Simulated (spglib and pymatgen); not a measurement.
Space group R-3m, hexagonal axes (No. 166); a = 3.715 Å, b = 3.715 Å, c = 38.883 Å, α = 90.00°, β = 90.00°, γ = 120.00°

| atom | site | symmetry | x | y | z |
|---|---|---|---|---|---|
| Mg | 3a | -3m | 0.0000 | 0.0000 | 0.0000 |
| Al | 6c | 3m | 0.0000 | 0.0000 | 0.2420 |
| S | 6c | 3m | 0.0000 | 0.0000 | 0.1162 |
| S | 6c | 3m | 0.0000 | 0.0000 | 0.2978 |

All Mg atoms are moved by 0.15 Å along [111], the rest is kept.

What space group results, and how do the sites split?

Triclinic, point group 1 (order 1, from 12), Pearson symbol aP7. (No energy is implied.) Sites in one of the equivalent settings:

Space group P1 (No. 1); a = b = 3.715 Å, c = 13.137 Å, α = β = 81.87°, γ = 60.00°

```json
[
 {"atom": "Mg", "site": "1a", "symmetry": "1", "x": "0.0077", "y": "0.0000", "z": "0.9885"},
 {"atom": "Al", "site": "1a", "symmetry": "1", "x": "0.2420", "y": "0.2420", "z": "0.2740"},
 {"atom": "Al", "site": "1a", "symmetry": "1", "x": "0.7580", "y": "0.7580", "z": "0.7260"},
 {"atom": "S", "site": "1a", "symmetry": "1", "x": "0.1162", "y": "0.1162", "z": "0.6513"},
 {"atom": "S", "site": "1a", "symmetry": "1", "x": "0.8838", "y": "0.8838", "z": "0.3487"},
 {"atom": "S", "site": "1a", "symmetry": "1", "x": "0.2978", "y": "0.2978", "z": "0.1066"},
 {"atom": "S", "site": "1a", "symmetry": "1", "x": "0.7022", "y": "0.7022", "z": "0.8934"}
]
```

Structure: Materials Project mp-16755, relaxed with DFT. By spglib and pymatgen, symprec 0.01 Å.
